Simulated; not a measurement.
Input and command of a plane-wave DFT calculation:

```yaml
crystal:
  lattice:
    - [-1.618655923, 1.618655923, 4.0122828235]
    - [1.618655923, -1.618655923, 4.0122828235]
    - [1.618655923, 1.618655923, -4.0122828235]
  atoms:
    - { symbol: Ge, position: [0.3366341664, 0.3366341664, 0.0] }
    - { symbol: Ge, position: [0.6633658336, 0.6633658336, 0.0] }
    - { symbol: W, position: [0.0, 0.0, 0.0] }
basis:
  ecutwfc: 420
kpoints:
  mp_grid: { grid: [18, 18, 18] }
hamiltonian:
  xc: pbesol
scf:
  occupations: { method: gaussian, width: 0.1 }
output:
  forces: true
  stress: true
  eigenvalues: true
relax:
  adjacent_minimum: "off"
  f_tol: 0.01
  max_steps: 30
  cell: { stress_tol: 0.1, fix: [volume] }
```

```bash
dft run input.yaml --threads 1 --pin off --max-ram 2560MiB --backend cpu --events-out ev --progress --plain --runs-dir out
```

Processor: Arm Neoverse V2, 1 thread, on a host shared with other jobs.

Estimate time, memory and problem size.

About 94 s on 1 thread of Arm Neoverse V2 (shared host), peak memory 0.68 GiB. It solves 26 bands at 480 k points (the mesh reduced by symmetry) with about 849 plane waves, in 18 SCF iterations over 4 ionic steps.
